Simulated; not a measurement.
A run. Input:

Input:
```yaml
crystal:
  lattice:
    - [3.5306454077, 0.0, 0.0]
    - [0.0, 3.5306454077, 0.0]
    - [0.0, 0.0, 4.9988123478]
  atoms:
    - { symbol: Hf, position: [0.5, 0.0, 0.7499494348] }
    - { symbol: Hf, position: [0.0, 0.5, 0.2500505652] }
    - { symbol: O, position: [0.0, 0.0, 0.0] }
    - { symbol: O, position: [0.5, 0.5, 0.0] }
    - { symbol: O, position: [0.0, 0.0, 0.5] }
kpoints:
  mp_grid: { grid: [12, 12, 8] }
basis: { xc_grid: 2 }
hamiltonian:
  xc: pbesol
  pseudopotentials: { paw: { folder: ./paw }, kind: paw }
scf:
  occupations: { method: gaussian, width: 0.05 }
relax:
  f_tol: 0.002
  max_steps: 60
  cell: { stress_tol: 0.015 }
output: { eigenvalues: true }
```

Output (shortened):

```
Pseudopotential: Hf, paw, valence charge 26
Pseudopotential: O, paw, valence charge 6
Functional definition: PBEsol
Crystal: 5 atoms, lattice volume = 62.312 Å³
Basis set: ecut = 420 eV, 1229 PW (Γ), exchange–correlation on 48×48×72 points (8 copies of the dense FFT grid, shifted against one another)
Bands: 42, of which v1, the nominal top of the filled ones, is band 35 counted from 1 (34 counted from 0)
Symmetry: 8 space group operations
Space group: P-4m2 (ITA 115), of the structure as read, at distance tolerance 4.0e-5 Å
k-points: 140 of 1152 (time reversal used)
SCF iter   1: F=—  HF=-32888.560621 eV  |F-HF|=—  |Δ(HF+E_count)|=         —  Δρ=9.81e-2  dr2=5.46e0  ethr=3.10e-3  ⟨swp⟩=5.7  Hψ=18544  notcnv=0  defer=2
preconditioner: auto → Kerker (q_TF=auto, 2.782 Å⁻¹)
SCF iter   2: F=—  HF=-32887.594533 eV  |F-HF|=—  |Δ(HF+E_count)|=   9.66e-1  Δρ=4.13e-2  dr2=1.25e0  ethr=3.10e-3  ⟨swp⟩=2.1  Hψ=10931  notcnv=0  defer=408
preconditioner: auto → Resta (q_TF=auto, 2.782 Å⁻¹)
SCF iter   3: F=—  HF=-32887.319074 eV  |F-HF|=—  |Δ(HF+E_count)|=   2.75e-1  Δρ=2.14e-2  dr2=4.14e-1  ethr=1.79e-3  ⟨swp⟩=2.2  Hψ=9807  notcnv=0  defer=413
SCF iter   4: F=—  HF=-32887.228068 eV  |F-HF|=—  |Δ(HF+E_count)|=   9.10e-2  Δρ=9.49e-3  dr2=6.19e-2  ethr=5.91e-4  ⟨swp⟩=2.9  Hψ=12167  notcnv=0  defer=414
SCF iter   5: F=—  HF=-32887.220177 eV  |F-HF|=—  |Δ(HF+E_count)|=   7.89e-3  Δρ=3.76e-3  dr2=1.06e-2  ethr=8.84e-5  ⟨swp⟩=2.0  Hψ=10112  notcnv=0  defer=415
SCF iter   6: F=—  HF=-32887.214405 eV  |F-HF|=—  |Δ(HF+E_count)|=   5.77e-3  Δρ=1.16e-3  dr2=6.66e-4  ethr=1.52e-5  ⟨swp⟩=2.2  Hψ=9229  notcnv=0  defer=415
SCF iter   7: F=—  HF=-32887.214877 eV  |F-HF|=—  |Δ(HF+E_count)|=   4.72e-4  Δρ=1.00e-3  dr2=4.94e-4  ethr=9.51e-7  ⟨swp⟩=2.0  Hψ=10379  notcnv=0  defer=415
SCF iter   8: F=—  HF=-32887.214837 eV  |F-HF|=—  |Δ(HF+E_count)|=   4.03e-5  Δρ=3.16e-4  dr2=4.49e-5  ethr=7.06e-7  ⟨swp⟩=2.0  Hψ=9283  notcnv=0  defer=415
SCF iter  12: F=-32887.214694 eV  HF=-32887.214694 eV  |F-HF|=1.71e-9  |Δ(HF+E_count)|=   3.58e-8  Δρ=2.98e-6  dr2=5.61e-9  ethr=1.43e-10  ⟨swp⟩=12.2  Hψ=31395  notcnv=0
SCF 1 converged in 12 iterations: F = -32887.214694 eV  dr2 = 5.61e-9
relax step   1: F+E_penalty+E_count = -32887.21469364 eV  Δ(F+E_penalty+E_count) = +0.000e0 eV  max|allowed force component| = 1.239e-2 eV/Å  Δτ_max = 0.0000 Å  P = +0.003 GPa  Ω = 62.312 Å³  (12 SCF iters, dr2 threshold 1.00e-7 eV, accepted)
Crystal: 5 atoms, lattice volume = 62.304 Å³
iter 1 solved again at ethr=2.40e-8 eV; its pass at ethr=3.10e-3 eV (dr2=1.68e-5 eV) is discarded
SCF iter   1: F=—  HF=-32887.214861 eV  |F-HF|=—  |Δ(HF+E_count)|=         —  Δρ=2.02e-4  dr2=1.63e-5  ethr=2.40e-8  ⟨swp⟩=2.6  Hψ=26949  notcnv=0
preconditioner: auto → Kerker (q_TF=auto, 2.782 Å⁻¹)
SCF iter   2: F=—  HF=-32887.214706 eV  |F-HF|=—  |Δ(HF+E_count)|=   1.54e-4  Δρ=9.67e-5  dr2=3.31e-6  ethr=2.33e-8  ⟨swp⟩=2.0  Hψ=6862  notcnv=0
SCF iter   3: F=—  HF=-32887.214706 eV  |F-HF|=—  |Δ(HF+E_count)|=   6.05e-7  Δρ=3.43e-5  dr2=7.36e-7  ethr=4.73e-9  ⟨swp⟩=2.4  Hψ=10449  notcnv=0
SCF iter   4: F=—  HF=-32887.214706 eV  |F-HF|=—  |Δ(HF+E_count)|=   7.73e-8  Δρ=1.26e-5  dr2=8.95e-8  ethr=1.05e-9  ⟨swp⟩=2.0  Hψ=10414  notcnv=0
SCF iter   5: F=—  HF=-32887.214706 eV  |F-HF|=—  |Δ(HF+E_count)|=   2.50e-9  Δρ=5.80e-6  dr2=2.07e-8  ethr=3.85e-11  ⟨swp⟩=6.2  Hψ=28722  notcnv=0
SCF iter   6: F=-32887.214706 eV  HF=-32887.214706 eV  |F-HF|=3.14e-9  |Δ(HF+E_count)|=   2.04e-8  Δρ=2.83e-6  dr2=6.68e-9  ethr=2.96e-11  ⟨swp⟩=5.7  Hψ=24929  notcnv=0
SCF 2 converged in 6 iterations: F = -32887.214706 eV  dr2 = 6.68e-9
relax step   2: F+E_penalty+E_count = -32887.21470577 eV  Δ(F+E_penalty+E_count) = -1.213e-5 eV  max|allowed force component| = 4.507e-3 eV/Å  Δτ_max = 0.0006 Å  P = +0.012 GPa  Ω = 62.304 Å³  energy of the carried Pulay correction = +2.494e-5 eV  (6 SCF …
Crystal: 5 atoms, lattice volume = 62.309 Å³
iter 1 solved again at ethr=5.95e-9 eV; its pass at ethr=3.10e-3 eV (dr2=4.16e-6 eV) is discarded
SCF iter   1: F=—  HF=-32887.214874 eV  |F-HF|=—  |Δ(HF+E_count)|=         —  Δρ=1.01e-4  dr2=4.06e-6  ethr=5.95e-9  ⟨swp⟩=2.9  Hψ=27343  notcnv=0
preconditioner: auto → Kerker (q_TF=auto, 2.782 Å⁻¹)
SCF iter   2: F=—  HF=-32887.214721 eV  |F-HF|=—  |Δ(HF+E_count)|=   1.53e-4  Δρ=4.96e-5  dr2=8.73e-7  ethr=5.81e-9  ⟨swp⟩=2.0  Hψ=7319  notcnv=0
SCF iter   3: F=—  HF=-32887.214721 eV  |F-HF|=—  |Δ(HF+E_count)|=   1.34e-7  Δρ=1.72e-5  dr2=1.97e-7  ethr=1.25e-9  ⟨swp⟩=2.4  Hψ=10231  notcnv=0
SCF iter   4: F=—  HF=-32887.214721 eV  |F-HF|=—  |Δ(HF+E_count)|=   2.11e-8  Δρ=6.20e-6  dr2=2.35e-8  ethr=2.82e-10  ⟨swp⟩=2.0  Hψ=10427  notcnv=0
SCF iter   5: F=—  HF=-32887.214721 eV  |F-HF|=—  |Δ(HF+E_count)|=   1.83e-9  Δρ=2.66e-6  dr2=4.87e-9  ethr=3.36e-11  ⟨swp⟩=2.1  Hψ=10739  notcnv=0
SCF iter   6: F=—  HF=-32887.214721 eV  |F-HF|=—  |Δ(HF+E_count)|=   4.95e-9  Δρ=1.44e-6  dr2=1.79e-9  ethr=6.96e-12  ⟨swp⟩=2.1  Hψ=10811  notcnv=0
SCF iter   7: F=—  HF=-32887.214721 eV  |F-HF|=—  |Δ(HF+E_count)|=  1.53e-10  Δρ=6.54e-7  dr2=3.05e-10  ethr=2.56e-12  ⟨swp⟩=2.0  Hψ=10283  notcnv=0
SCF iter   8: F=—  HF=-32887.214721 eV  |F-HF|=—  |Δ(HF+E_count)|=  2.91e-11  Δρ=2.99e-7  dr2=5.95e-11  ethr=1.00e-12  ⟨swp⟩=2.0  Hψ=6929  notcnv=0
SCF iter  10: F=-32887.214721 eV  HF=-32887.214721 eV  |F-HF|=2.18e-11  |Δ(HF+E_count)|=  7.28e-12  Δρ=6.33e-8  dr2=2.92e-12  ethr=1.00e-12  ⟨swp⟩=5.4  Hψ=31432  notcnv=0
SCF 3 converged in 10 iterations: F = -32887.214721 eV  dr2 = 2.92e-12
relax step   3: F+E_penalty+E_count = -32887.21472097 eV  Δ(F+E_penalty+E_count) = -2.733e-5 eV  max|allowed force component| = 1.312e-3 eV/Å  Δτ_max = 0.0004 Å  P = +0.004 GPa  Ω = 62.309 Å³  energy of the carried Pulay correction = +1.111e-5 eV  (10 SCF iters, accepted)
Crystal: 5 atoms, lattice volume = 62.309 Å³
iter 1 solved again at ethr=5.56e-8 eV; its pass at ethr=3.10e-3 eV (dr2=3.89e-5 eV) is discarded
SCF iter   1: F=—  HF=-32887.214871 eV  |F-HF|=—  |Δ(HF+E_count)|=         —  Δρ=2.38e-6  dr2=8.69e-10  ethr=5.56e-8  ⟨swp⟩=4.0  Hψ=38165  notcnv=0
preconditioner: auto → Kerker (q_TF=auto, 2.782 Å⁻¹)
SCF iter   2: F=—  HF=-32887.214712 eV  |F-HF|=—  |Δ(HF+E_count)|=   1.60e-4  Δρ=1.87e-6  dr2=5.81e-10  ethr=1.24e-12  ⟨swp⟩=5.0  Hψ=21066  notcnv=0
SCF iter   3: F=—  HF=-32887.214712 eV  |F-HF|=—  |Δ(HF+E_count)|=  1.31e-10  Δρ=1.14e-6  dr2=1.42e-10  ethr=1.00e-12  ⟨swp⟩=2.0  Hψ=7106  notcnv=0
SCF iter   4: F=—  HF=-32887.214712 eV  |F-HF|=—  |Δ(HF+E_count)|=  2.04e-10  Δρ=2.46e-7  dr2=2.64e-11  ethr=1.00e-12  ⟨swp⟩=2.0  Hψ=7049  notcnv=0
SCF iter   5: F=—  HF=-32887.214712 eV  |F-HF|=—  |Δ(HF+E_count)|=  1.46e-11  Δρ=9.69e-8  dr2=2.62e-12  ethr=1.00e-12  ⟨swp⟩=6.4  Hψ=34487  notcnv=0
SCF iter   6: F=-32887.214712 eV  HF=-32887.214712 eV  |F-HF|=0.00e0  |Δ(HF+E_count)|=  7.28e-12  Δρ=6.11e-8  dr2=1.21e-12  ethr=1.00e-12  ⟨swp⟩=6.3  Hψ=27768  notcnv=0
SCF 4 converged in 6 iterations: F = -32887.214712 eV  dr2 = 1.21e-12
relax step   4: F+E_penalty+E_count = -32887.21471169 eV  Δ(F+E_penalty+E_count) = +9.277e-6 eV  max|allowed force component| = 1.319e-3 eV/Å  Δτ_max = 0.0000 Å  P = +0.003 GPa  Ω = 62.309 Å³  stress off target by 3.35e-3 GPa  SCF on the basis re-selected at …
basis re-selected at this cell: Δ(F+E_penalty+E_count) = +9.277e-6 eV, ΔP =  0.000 GPa vs the last step
the relaxation is at rest under the 8 symmetry operations that the run kept from its start: a minimum is not shown …
SCF converged after 6 iterations
Stability not checked: this state was not tested for a lower state beside it, because too few of the mixer's solves of this state at the end of the SCF gave a …
Free energy (F): -32887.214712 eV
Harris-Foulkes:  -32887.214712 eV  (|F-HF|=0.00e0)
Internal energy: -32887.214211 eV  (E = F + TS)
E sigma→0 (E₀):  -32887.214461 eV
Entropy (-TS):   -0.000501 eV (-0.100 meV/atom)
Fermi energy:    17.139333 eV
--- Per-component energies (eV) ---
  E_band       = -57.105995
  E_kinetic    = 1316.647065
  E_local      = -14073.467786  (includes V_loc(G=0)·N_el)
  E_nonlocal   = 297.565827
  E_hartree    = 6720.296760
  E_xc         = -740.023968
  E_vxc        = -780.024428  (∫ρ·V_xc dr)
  E_paw        = -15626.914610  (= ΣΔE_a)
  E_vpaw       = -258.422543  (= ΣTr[D̂ρ^β])
  E_aug_tail   = 0.002366  (compensation charges beyond the density's cutoff)
  E_ewald      = -10783.927841
  E_core_change = 2.607976  (= ΣΔE_core)
  E_smearing   = -0.000501  (= −TS)
  E_closure    =  0.000000  (closes the sum)
  Σ components = -32887.214712   (vs F -32887.214712, Δ=0.00e0)
  [band-id]    e_kinetic+e_local+e_nonlocal+2·e_hartree+e_vxc+e_vpaw+e_augmentation_tail = -57.105979   (vs E_band -57.105995, Δ=1.58e-5)
--- Forces (eV/Å), atoms counted from 1 ---
  atom   1  Hf     0.00000000     0.00000000    -0.00131925
  atom   2  Hf     0.00000000     0.00000000     0.00131925
  atom   3  O      0.00000000     0.00000000     0.00000000
  atom   4  O      0.00000000     0.00000000     0.00000000
  atom   5  O      0.00000000     0.00000000     0.00000000
  max |Σ_I F_I| component: 8.33e-17 eV/Å
--- Stress (GPa, compression-positive) ---
        0.003346       0.000000       0.000000
        0.000000       0.003346       0.000000
        0.000000       0.000000       0.003178
  P = ⅓ Tr σ = 0.0033 GPa (0.033 kbar)
--- Band table (eV; the first three rows and the last of 140) ---
  k-point 0: bands = ["-46.4696", "-46.4467", "-15.5021", "-15.1586", "-15.1586", "-14.9875", "-14.9596", "-14.9596", "-4.4893", "-2.9506", "-2.1138", "3.6342", "3.6363", "3.6363", "3.6697", "3.6697", "3.6819", "3.6841", "3.6841", "3.6859", "3.7144", …
  k-point 1: bands = ["-46.4687", "-46.4476", "-15.4851", "-15.1549", "-15.1549", "-15.0085", "-14.9634", "-14.9634", "-4.4241", "-2.9742", "-2.1740", "3.6358", "3.6377", "3.6377", "3.6695", "3.6695", "3.6831", "3.6842", "3.6842", "3.6847", "3.7131", …
  k-point 2: bands = ["-46.4662", "-46.4500", "-15.4366", "-15.1452", "-15.1452", "-15.0666", "-14.9733", "-14.9733", "-4.2393", "-3.0646", "-2.3120", "3.6408", "3.6415", "3.6415", "3.6679", "3.6679", "3.6810", "3.6851", "3.6851", "3.6866", "3.7096", …
  k-point 139: bands = ["-46.4466", "-46.4466", "-15.4405", "-15.4338", "-15.2807", "-15.1329", "-15.1329", "-15.1224", "-3.0105", "-2.8739", "-2.6416", "3.6589", "3.6589", "3.6671", "3.6680", "3.6680", "3.6694", "3.6699", "3.6930", "3.6940", "3.6977", …
--- Relaxed structure (3 steps of the walk, 2 accepted, 1 SCFs on fresh bases) ---
  F+E_penalty+E_count = -32887.21471169 eV   max|allowed force component| = 1.319e-3 eV/Å   (the final SCF, on the basis selected at the relaxed cell)
  cell:  # Å, volume = 62.3088 Å³
    - [3.5312249078951496, 0.0, 0.0]
    - [0.0, 3.5312249078951496, 0.0]
    - [0.0, 0.0, 4.99687926017953]
  atoms:
    - { symbol: Hf, position: [0.5, 0.0, 0.7498742165712939] }
    - { symbol: Hf, position: [0.0, 0.5, 0.250125783428706] }
    - { symbol: O, position: [0.0, 0.0, -8.043058733543795e-87] }
    - { symbol: O, position: [0.5, 0.5, 0.0] }
    - { symbol: O, position: [0.0, 0.0, 0.49999999999999994] }
```

Cost: very roughly 2.0 core-minutes on shared cores.

The start of the workflow was typed in or built on a structure type; neither database checked (COD, Materials Project) lists it. Whether it is the stable phase at ambient conditions was not checked. Symmetry was held in the PBEsol relaxation; whether a distortion lowers the energy is not shown. No spin polarisation was allowed. Spin–orbit coupling is left out wherever it is not named.

Potentials: the earlier of the program's two PAW sets. The files were generated under PBE; for other functionals the program regenerates the frozen cores, and for LDA and PBEsol the local potential too.

The program is a plane-wave DFT code.
